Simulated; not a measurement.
Data:

ZrTa:
```
ZrTa
1.0
    2.84895     0.00000     0.00000
    0.00000     2.84895     0.00000
    0.00000     0.00000     4.85723
Ta Zr
1 1
Cartesian
  0.00000   0.00000   0.00000
  1.42447   1.42447   2.42861
```

This is the PBEsol-relaxed structure.

Question: All from PBEsol in a plane-wave PAW code, unless another level is named. Estimate the density of states at the Fermi level.

Answer: 1.5 states/eV per atom (mean over ±0.08 eV).

Question: Give the formation energy from the elements (no fitted shifts).

Answer: 0.21 eV/atom.

Question: Predict the gap with spin–orbit coupling.

Answer: none (metallic).

Space group P4/mmm (L1₀ or tetragonal B2). The start of the workflow was typed in or built on a structure type; neither database checked (COD, Materials Project) lists it. Whether it is the stable phase at ambient conditions was not checked. The PBEsol relaxation kept the symmetry of its start. At this level the phase is mechanically unstable. No spin polarisation was allowed. Its formation energy is positive at this level, so the cell may be metastable or incomplete. The references are the lowest solids computed at this level, not always the standard phases. Scalar-relativistic: spin–orbit coupling is off unless named, which matters more the heavier the elements.

Potentials: the earlier of the program's two PAW sets. The files were generated under PBE; for other functionals the program regenerates the frozen cores, and for LDA and PBEsol the local potential too.
